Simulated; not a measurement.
CmF₂, relaxed from a CdCl2-type start to space group Fm-3m (read at 0.02 Å)

Computed with an electronic-structure code (plane waves, PAW, 420 eV cutoff): PBEsol, scalar-relativistic, collinear spin, 10×10×10 k-mesh, Gaussian smearing of 0.05 eV. The datasets are the program's generated set soft_2.

```
Cm F
1.0
     2.02327    1.16813    3.30484
    -2.02327    1.16813    3.30484
     0.00000   -2.33627    3.30484
Cm F
1 2
Direct
  0.00000 0.00000 0.00000
  0.25005 0.25005 0.25005
  0.74995 0.74995 0.74995
```

The cell came from substitution into a structure type; whether the compound takes it is for experiment to say.

Magnetic state: ferromagnetic, site spin moments Cm 6.01 μB.

The run above is the reference. The same cell was run again with other input settings; several of them aren't fit for production, so the rows show the settings' effect and aren't properties of the material.

```tsv
keys changed	outcome	ΔE (meV/atom)	P (GPa)	gap on the mesh (eV)	cell moment (μB)	largest force component (eV/Å)	SCF iterations	rough core-seconds	new warnings
none (reference)	converged	0.0	0.1	metal	6.13	0.003	–	–	–
basis.xc_grid: 2; kpoints.mp_grid.shift: [0.5, 0.5, 0.5]	converged	0.0	0.2	metal	6.15	0.006	13	40	–
kpoints.mp_grid.grid: [10, 10, 10] → [5, 5, 5]	converged	0.1	1.0	metal	6.24	0.003	12	9	–
accuracy: "low"	converged	0.0	0.1	metal	6.13	0.003	13	50	–
```

ΔE is the energy with the smearing extrapolated to zero. It is left out where the change alters the Hamiltonian or the spin treatment. The varied runs start from atomic densities (corrected by the program's trained start where that serves), with the default search for lower states unless a row changes it, while the reference went on from a saved state, so a magnet may end in another state whatever the setting.

(1) What happens with these changes: basis.ecutwfc: 420 → "44.1 Ry"?

(2) What happens with these changes: basis.ecutwfc: 420 → "29.4 Ry"?

Answers:

(1) outcome converged, ΔE (meV/atom) -6.6, P (GPa) 0.1, gap on the mesh (eV) metal, cell moment (μB) 6.13, largest force component (eV/Å) 0.003, SCF iterations 12, rough core-seconds 80.

(2) outcome converged, ΔE (meV/atom) 7.2, P (GPa) 0.1, gap on the mesh (eV) metal, cell moment (μB) 6.13, largest force component (eV/Å) 0.003, SCF iterations 13, rough core-seconds 50, new warnings cutoff below recommended.

2 further runs (cut off, refused for memory, with changed atoms or starts, or in doubt) are left out.

Of the reference: Semilocal functionals without a Hubbard U often give a metal, as here, for f-electron compounds that are insulators. No spin–orbit coupling, a notable omission for heavy elements. The run wasn't fully tested for a lower electronic state. Site moments are of spin, integrated over atomic spheres. No antiparallel order was tried.
